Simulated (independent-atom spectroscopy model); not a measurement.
Line intensities are computed for a thin foil, without absorption or detector efficiency. Only a fixed set of main lines is modelled (Kα, Kβ; from Sc Lℓ, Lη, Lα, Lβ1-4,6,15, Lγ1-3; from Gd Mα and Mβ, which are rough), and Siegbahn partners within 80 eV are merged at their weighted mean. Lines under 0.5 % are left out. Conditions: 200 keV beam, spectrum up to 20 keV.

Q: Every element of the compound shows at least one peak. Which elements are present, and in what ratio?

| energy (keV) | relative intensity |
| --- | --- |
| 1.740 | 53.7 |
| 1.792 | 2.6 |
| 1.836 | 1.5 |
| 1.876 | 0.89 |
| 1.979 | 100.0 |
| 2.042 | 66.1 |
| 2.052 | 38.7 |
| 2.124 | 27.3 |
| 2.196 | 4.3 |
| 2.219 | 0.80 |
| 2.503 | 0.63 |
| 8.041 | 3.0 |
| 9.167 | 62.7 |
| 9.650 | 0.63 |
| 10.510 | 4.0 |
| 10.525 | 0.74 |
| 10.708 | 23.5 |
| 10.868 | 4.8 |
| 10.919 | 11.4 |
| 12.513 | 4.5 |
| 12.841 | 1.0 |
| 12.924 | 1.3 |
| 15.691 | 11.6 |
| 15.775 | 22.3 |
| 17.662 | 5.5 |
| 17.969 | 0.79 |

In this model the signal per atom, relative to the largest, is 0.537 for the peak at 1.740, 0.661 for the peak at 2.042, 1.00 for the peak at 1.979.

A: ZrSiIr. Assignments: 1.740 Si Kα1,2, 1.792 Zr Lℓ, 1.836 Si Kβ1,3, 1.876 Zr Lη, 1.979 Ir Mα1,2, 2.042 Zr Lα1,2, 2.052 Ir Mβ, 2.124 Zr Lβ1, 2.196 Zr Lβ3,4, 2.219 Zr Lβ2,15, 2.503 Zr Lγ2,3, 8.041 Ir Lℓ, 9.167 Ir Lα1,2, 9.650 Ir Lη, 10.510 Ir Lβ4, 10.525 Ir Lβ6, 10.708 Ir Lβ1, 10.868 Ir Lβ3, 10.919 Ir Lβ2,15, 12.513 Ir Lγ1, 12.841 Ir Lγ2, 12.924 Ir Lγ3, 15.691 Zr Kα2, 15.775 Zr Kα1, 17.662 Zr Kβ1,3, 17.969 Zr Kβ2. Intensity over signal per atom gives Si 53.7/0.537 ≈ 100, Zr 66.1/0.661 ≈ 100, Ir 100.0/1.00 ≈ 100, in the ratio 1 : 1 : 1.
